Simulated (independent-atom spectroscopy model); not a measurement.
Simulated survey. Each area is atoms × Dirac-Hartree-Slater cross section × dipole angular factor (unpolarised light) × TPP-2M mean free path, with flat transmission and tabulated elemental binding energies, so there are no chemical shifts. The TPP-2M gap parameter is set to 0, which shortens the paths if the solid is an insulator. Listed are full shells bound by more than 14 eV, with kinetic energy above 150 eV and area above 1 % of the strongest (a doublet is listed only if both partners pass the cuts on binding and kinetic energy, and then whole if its stronger partner passes 1 %); Auger lines and the 2s levels of N, O and F are left out, and shallow levels are bands in real solids. Conditions: photon energy 1486.7 eV, 54.7° between source and analyser; density 4.403 g/cm³.

Problem. Every element of the compound shows at least one peak. Which elements are present, and in what ratio?

| binding energy (eV) | relative intensity |
| --- | --- |
| 14.8 | 2.8 |
| 17.0 | 1.4 |
| 30.3 | 1.4 |
| 52.7 | 22.3 |
| 89.9 | 22.8 |
| 91.3 | 9.8 |
| 92.6 | 15.8 |
| 162.5 | 20.9 |
| 163.6 | 10.7 |
| 178.6 | 17.1 |
| 192.0 | 8.3 |
| 230.9 | 26.4 |
| 253.5 | 6.8 |
| 706.8 | 89.0 |
| 719.9 | 45.5 |
| 780.5 | 100.0 |
| 795.7 | 68.0 |
| 844.6 | 33.8 |
| 1063.0 | 32.8 |
| 1137.0 | 13.3 |
| 1293.0 | 6.6 |

In this model the signal per atom, relative to the largest, is 1.00 for the peak at 780.5, 0.445 for the peak at 706.8, 0.0880 for the peak at 230.9.

Solution. BaFe₂S₃. Assignments: 14.8 Ba 5p3/2, 17.0 Ba 5p1/2, 30.3 Ba 5s, 52.7 Fe 3p, 89.9 Ba 4d5/2, 91.3 Fe 3s, 92.6 Ba 4d3/2, 162.5 S 2p3/2, 163.6 S 2p1/2, 178.6 Ba 4p3/2, 192.0 Ba 4p1/2, 230.9 S 2s, 253.5 Ba 4s, 706.8 Fe 2p3/2, 719.9 Fe 2p1/2, 780.5 Ba 3d5/2, 795.7 Ba 3d3/2, 844.6 Fe 2s, 1063.0 Ba 3p3/2, 1137.0 Ba 3p1/2, 1293.0 Ba 3s. Intensity over signal per atom gives Ba 100.0/1.00 ≈ 100, Fe 89.0/0.445 ≈ 200, S 26.4/0.0880 ≈ 300, in the ratio 1 : 2 : 3.
